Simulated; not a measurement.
All-electron single point on MnO

The cell: MnO in a typed cell, space group C2/m, 4 atoms, 10.98 Å³ an atom.

```xyz
4
Lattice="4.4450 2.2225 2.2225 2.2225 4.4450 2.2225 2.2225 2.2225 4.4450" Properties=species:S:1:pos:R:3 pbc="T T T"
Mn    0.0000    0.0000    0.0000
Mn    4.4450    4.4450    4.4450
O     2.1919    2.1919    2.2837
O     6.6981    6.6981    6.6063
```

DFT with all electrons, LAPW (development build of 0.2); PBE, scalar-relativistic with Dirac core shells (Mn 2p), point nuclei, basis target 0.025 meV an atom. Sampling: 4×4×4 Γ-centred k-points, fixed occupations. Collinear spin, started from 5, -5, 0, 0 μB on the atoms as listed. The k mesh is very coarse, so the numbers hold for this mesh alone. The magnetic state is the lowest met from this start; another order may lie lower. Atoms are numbered as listed.

(1) What forces and stress does this run give? Where do the moments end?

## Answers

(1) 
| atom | Fx (eV/Å) | Fy (eV/Å) | Fz (eV/Å) |
| --- | --- | --- | --- |
| Mn1 | 0.000 | 0.000 | 0.000 |
| Mn2 | 0.000 | 0.000 | 0.000 |
| O3 | 0.035 | 0.035 | -0.072 |
| O4 | -0.035 | -0.035 | 0.072 |

Stress tensor (GPa, compression positive), pressure -0.31 GPa:
```
-0.32 -1.70 -1.76
-1.70 -0.32 -1.76
-1.76 -1.76 -0.27
```

Absolute spin moment 9.06 μB a cell, net 0.00; in the spheres Mn1 4.28, Mn2 -4.28.

Timing: the PBE single point behind this (4 atoms in its input) took 3.2 min (wall time) on one thread (processor not recorded). Command: `dft run in.yaml --backend cpu --pin off --plain --threads 1 --events-out e.ndjson --runs-dir o`. The host was shared, so the time is rough.
